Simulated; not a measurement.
A starting guess for PbO:

```
CELL_PARAMETERS angstrom
      3.96450     0.00000     0.00000
      0.00000     3.96450     0.00000
      0.00000     0.00000     4.99560
ATOMIC_POSITIONS crystal
  Pb 0.50000 0.00000 0.23680
  Pb 0.00000 0.50000 0.76320
  O  0.00000 0.00000 0.00000
  O  0.50000 0.50000 0.00000
```

Problem. What pressure and largest force component does PBE in a plane-wave PAW code find here?

Solution. 5.3 GPa and 0.46 eV/Å.

Problem. Cell and atoms are relaxed under the start's symmetry. What changes?

Solution. The volume grows by 17.3 % and the energy changes by -29 meV/atom; space group P4/nmm. Structure at the end of this first relaxation, on a coarse k-mesh:
```
CELL_PARAMETERS angstrom
      4.05605     0.00000     0.00000
      0.00000     4.05605     0.00000
      0.00000     0.00000     5.59757
ATOMIC_POSITIONS crystal
  Pb 0.50000 0.00000 0.21272
  Pb 0.00000 0.50000 0.78728
  O  0.00000 0.00000 0.00000
  O  0.50000 0.50000 0.00000
```

The PBE relaxation kept the symmetry of its start. A crystal of weakly bound layers computed without a dispersion correction: the cell and the soft elastic constants depend strongly on that. Scalar-relativistic: spin–orbit coupling is off unless named, which matters more the heavier the elements.

Potentials: the later of the program's two PAW sets.
